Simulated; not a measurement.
An unnamed-code run. Input:

Unnamed-code input:
```yaml
crystal:
  lattice:
    - [0.0, 2.8065147762, 2.8065147762]
    - [2.8065147762, 0.0, 2.8065147762]
    - [2.8065147762, 2.8065147762, 0.0]
  atoms:
    - { symbol: N, position: [0.25, 0.25, 0.25] }
    - { symbol: La, position: [0.0, 0.0, 0.0] }
kpoints:
  mp_grid: { grid: [9, 9, 9] }
  band_path:
    path:
      - [[0.0, 0.0, 0.0], [0.5, 0.0, 0.5], [0.625, 0.25, 0.625]]  # Γ-X-U
      - [[0.375, 0.375, 0.75], [0.0, 0.0, 0.0], [0.5, 0.5, 0.5], [0.5, 0.25, 0.75], [0.5, 0.0, 0.5]]  # K-Γ-L-W-X
      - [VBM, CBM]
    npoints: 18
basis: { xc_grid: 2 }
hamiltonian:
  xc: pbe
  pseudopotentials: { paw: { folder: ./paw }, kind: paw }
scf:
  n_extra_bands: 8
  convergence: { dr2_threshold: 0.0000000001 }
  occupations: { method: fixed }
checkpoint: { write: static.run }
output:
  forces: true
  stress: true
  eigenvalues: true
  cutoff_correction: 700 eV
  dos:
    e_range: [-15.0, 12.0]
    de: 0.05
    nscf_kmesh: { grid: [13, 13, 13] }
    projected: { site_lists: { cell: [La, N] } }
```

Output (shortened):

```
La: projections on atomic orbitals take those of the free atom [Kr 4d10] 4f0 5s2 5p6 5d1 6s2, of charge +0.00 (hamiltonian.pseudopotentials.projection_atoms) …
Pseudopotentials: kind: paw
Pseudopotential: N, paw, valence charge 5
Pseudopotential: La, paw, valence charge 11
Functional definition: PBE
Crystal: 2 atoms, lattice volume = 44.211 Å³
Basis set: ecut = 420 eV, 869 PW (Γ), exchange–correlation on 54×54×54 points (8 copies of the dense FFT grid, shifted against one another)
Bands: 16, of which v1, the nominal top of the filled ones, is band 8 counted from 1 (7 counted from 0)
Symmetry: 24 space group operations
Space group: F-43m (ITA 216), of the structure as read, at distance tolerance 3.5e-5 Å
k-points: 35 of 729 (time reversal used)
Initial density: superposition of atomic densities (chi_scale 0.1, normalization cell, long waves kept (reshape's long-wave potential 0.00 eV rms))
Initial wavefunctions: pseudopotential atomic-orbital guess
Eigensolver: davidson
Functional: x = pbe(κ = 0.804, μ = 0.2195149727645171), c = pbe(β = 0.06672455060314922)
SCF iter   1: F=—  HF=-6637.254006 eV  |F-HF|=—  |Δ(HF+E_count)|=         —  Δρ=5.27e-2  dr2=2.35e0  ethr=3.10e-3  ⟨swp⟩=4.0  Hψ=2356  notcnv=0  defer=91
all-band conjugate gradients solve this SCF's bands
preconditioner: auto → none
SCF iter   2: F=—  HF=-6637.205926 eV  |F-HF|=—  |Δ(HF+E_count)|=   4.81e-2  Δρ=7.21e-2  dr2=2.44e0  ethr=3.10e-3  ⟨swp⟩=2.0  Hψ=1103  notcnv=0  defer=157
SCF iter   3: F=—  HF=-6636.789234 eV  |F-HF|=—  |Δ(HF+E_count)|=   4.17e-1  Δρ=1.79e-2  dr2=2.22e-1  ethr=3.10e-3  ⟨swp⟩=3.5  Hψ=1061  notcnv=0  defer=112
SCF iter   4: F=—  HF=-6636.770520 eV  |F-HF|=—  |Δ(HF+E_count)|=   1.87e-2  Δρ=4.58e-3  dr2=1.03e-2  ethr=1.39e-3  ⟨swp⟩=2.1  Hψ=844  notcnv=0  defer=177
SCF iter   5: F=—  HF=-6636.772825 eV  |F-HF|=—  |Δ(HF+E_count)|=   2.30e-3  Δρ=7.02e-4  dr2=1.80e-4  ethr=6.43e-5  ⟨swp⟩=2.7  Hψ=733  notcnv=0  defer=200
SCF iter   6: F=—  HF=-6636.773036 eV  |F-HF|=—  |Δ(HF+E_count)|=   2.11e-4  Δρ=8.14e-5  dr2=1.90e-6  ethr=1.12e-6  ⟨swp⟩=2.0  Hψ=859  notcnv=0  defer=200
SCF iter   7: F=—  HF=-6636.773036 eV  |F-HF|=—  |Δ(HF+E_count)|=   2.40e-7  Δρ=1.91e-5  dr2=9.14e-8  ethr=1.19e-8  ⟨swp⟩=3.0  Hψ=784  notcnv=0  defer=141
SCF iter   8: F=—  HF=-6636.773036 eV  |F-HF|=—  |Δ(HF+E_count)|=   4.26e-8  Δρ=1.13e-6  dr2=2.64e-10  ethr=5.71e-10  ⟨swp⟩=2.0  Hψ=764  notcnv=0  defer=201
SCF iter   9: F=-6636.773036 eV  HF=-6636.773036 eV  |F-HF|=9.09e-13  |Δ(HF+E_count)|=  7.65e-10  Δρ=1.41e-7  dr2=5.32e-12  ethr=1.00e-12  ⟨swp⟩=10.2  Hψ=2883  notcnv=0
SCF 1 converged in 9 iterations: F = -6636.773036 eV  dr2 = 5.32e-12
NSCF: frozen V_eff on 16 k-points
NSCF: frozen V_eff on 16 k-points
NSCF: frozen V_eff on 16 k-points
NSCF: frozen V_eff on 2 k-points
NSCF: frozen V_eff on 5 k-points
NSCF: frozen V_eff on 5 k-points
NSCF: frozen V_eff on 5 k-points
NSCF: frozen V_eff on 5 k-points
NSCF: frozen V_eff on 2 k-points
NSCF: frozen V_eff on 129 k-points
NSCF: frozen V_eff on 84 k-points
SCF converged after 9 iterations
Free energy (F): -6636.773036 eV
Harris-Foulkes:  -6636.773036 eV  (|F-HF|=9.09e-13)
Internal energy: -6636.773036 eV  (E = F + TS)
E sigma→0 (E₀):  -6636.773036 eV
Estimated correction to a cutoff of 700 eV: -0.002817 eV
Fermi energy:    9.056020 eV
--- Per-component energies (eV) ---
  E_band       = -32.842341
  E_kinetic    = 314.173640
  E_local      = -553.281279  (includes V_loc(G=0)·N_el)
  E_nonlocal   = 122.516154
  E_hartree    = 198.773740
  E_xc         = -203.052782
  E_vxc        = -221.213538  (∫ρ·V_xc dr)
  E_paw        = -5544.127609  (= ΣΔE_a)
  E_vpaw       = -92.585612  (= ΣTr[D̂ρ^β])
  E_aug_tail   = 0.000851  (compensation charges beyond the density's cutoff)
  E_ewald      = -971.775751
  E_smearing   =  0.000000  (= −TS)
  E_closure    = 0.000000  (closes the sum)
  Σ components = -6636.773036   (vs F -6636.773036, Δ=0.00e0)
  [band-id]    e_kinetic+e_local+e_nonlocal+2·e_hartree+e_vxc+e_vpaw+e_augmentation_tail = -32.842304   (vs E_band -32.842341, Δ=3.72e-5)
--- Forces (eV/Å), atoms counted from 1 ---
  atom   1  N      0.00000000     0.00000000     0.00000000
  atom   2  La     0.00000000     0.00000000     0.00000000
  max |Σ_I F_I| component: 3.15e-16 eV/Å
--- Stress (GPa, compression-positive) ---
       -0.000694       0.000000       0.000000
        0.000000      -0.000694       0.000000
        0.000000       0.000000      -0.000694
  P = ⅓ Tr σ = -0.0007 GPa (-0.007 kbar)
  The stress holds the Pulay correction. Without it, at fixed plane waves, as pw.x and ABINIT print it: P = -0.1166 GPa
  The stress includes an estimate of the error left by incomplete SCF convergence (largest component  0.0000 GPa; it does not cover the PAW one-centre terms).
--- Band table (eV; the first three rows and the last of 35) ---
  k-point 0: bands = ["-21.7544", "-5.1111", "-5.1111", "-5.1111", "-2.4501", "7.2026", "7.2026", "7.2026", "10.3013", "12.8885", "12.8885", "12.8885", "13.4530", "13.4530", "13.4530", "14.0962"]
  k-point 1: bands = ["-21.7386", "-5.4040", "-5.1315", "-5.1315", "-2.2083", "7.1724", "7.2839", "7.2839", "10.6921", "12.8497", "12.8497", "12.8560", "13.4043", "13.4043", "13.4547", "14.0799"]
  k-point 2: bands = ["-21.6981", "-5.9845", "-5.1823", "-5.1823", "-1.7810", "7.3238", "7.4765", "7.4765", "11.3915", "12.7724", "12.7724", "12.8239", "13.3359", "13.3359", "13.4592", "14.1279"]
  k-point 34: bands = ["-21.5733", "-6.7801", "-5.7926", "-5.5366", "-0.7858", "7.6700", "8.0723", "8.9045", "11.4787", "12.4552", "12.9518", "13.0446", "13.2829", "13.3540", "13.5587", "13.6867"]
  band table: 16 of 16 bands, residual norms ≤ 1.0e-3 eV
```

Cost: roughly 23 core-seconds on shared cores.

The start of the workflow was typed in or built on a structure type; neither database checked (COD, Materials Project) lists it. COD files the formula under space group No. 225, so this cell is another polymorph or a model. Whether it is the stable phase at ambient conditions was not checked. The cell was relaxed with PBE under the symmetry of its start; whether a distortion lowers the energy is not shown. Scalar-relativistic: spin–orbit coupling is off unless named, which matters more the heavier the elements.

Potentials: the earlier of the program's two PAW sets.

The unnamed code is a plane-wave DFT program.
